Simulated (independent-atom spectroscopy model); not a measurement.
X-ray reflectivity of InSb / TaN / TiO₂ / Si

Simulated: specular X-ray reflectivity by Parratt recursion with Névot-Croce roughness and Henke factors; no beam divergence or background; θ is the grazing angle of incidence, not 2θ. Photon energy 10000 eV; layers from the top.

```csv
layer,density (g/cm³),thickness (nm),roughness of its top (nm)
InSb,4.92,17.7,0.76
TaN,12.42,3.34,1
TiO₂,3.71,28.3,0.7
Si,2.33,substrate,0.16
```

(θ (°), log₁₀ R): (0.070, -0.02), (0.090, -0.03), (0.110, -0.03), (0.130, -0.04), (0.150, -0.05), (0.170, -0.07), (0.190, -0.08), (0.210, -0.11), (0.230, -0.18), (0.250, -0.33), (0.270, -0.84), (0.290, -2.13), (0.310, -1.07), (0.330, -0.80), (0.350, -0.83), (0.370, -1.13), (0.390, -1.65), (0.410, -2.10), (0.430, -1.77), (0.450, -1.46), (0.470, -1.42), (0.490, -1.53), (0.510, -1.65), (0.530, -1.82), (0.550, -2.16), (0.570, -2.48), (0.590, -2.43), (0.610, -2.30), (0.630, -2.14), (0.650, -2.07), (0.670, -2.21), (0.690, -2.57), (0.710, -3.10), (0.730, -3.51), (0.750, -3.30), (0.770, -2.90), (0.790, -2.77), (0.810, -2.90), (0.830, -3.14), (0.850, -3.24)

The reflectivity stays below one half from 0.25° on. Away from its ends the grid shows 4 minima deeper than 0.02 in log₁₀ R, and log₁₀ R is -3.2 at 0.85°. Above the critical angle this step would barely resolve the fastest fringes.
